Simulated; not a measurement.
AlB2 in space group P6/mmm (No. 191; Al on 1a, B on 2d) under volume change, DFT-r²SCAN with PAW potentials, shape and atoms relaxed at each volume.

```json
[
 {"V (Å³/atom)": "7.689", "E − E(relaxed) (meV/atom)": "46.5", "P (GPa)": "21.20"},
 {"V (Å³/atom)": "7.943", "E − E(relaxed) (meV/atom)": "19.6", "P (GPa)": "13.09"},
 {"V (Å³/atom)": "8.196", "E − E(relaxed) (meV/atom)": "4.5", "P (GPa)": "6.03"},
 {"V (Å³/atom)": "8.450", "E − E(relaxed) (meV/atom)": "0.0", "P (GPa)": "0.00"},
 {"V (Å³/atom)": "8.703", "E − E(relaxed) (meV/atom)": "3.9", "P (GPa)": "-4.95"},
 {"V (Å³/atom)": "8.957", "E − E(relaxed) (meV/atom)": "15.4", "P (GPa)": "-9.38"},
 {"V (Å³/atom)": "9.210", "E − E(relaxed) (meV/atom)": "33.4", "P (GPa)": "-13.24"}
]
```

What does a third-order Birch–Murnaghan fit give for V₀, B₀ and B′?

V₀ = 8.45 Å³/atom, B₀ = 184 GPa, B′ = 4.1.

The r²SCAN relaxation kept the symmetry of its start; of distortions, only those at the zone centre were tested.

Potentials: the later of the program's two PAW sets.
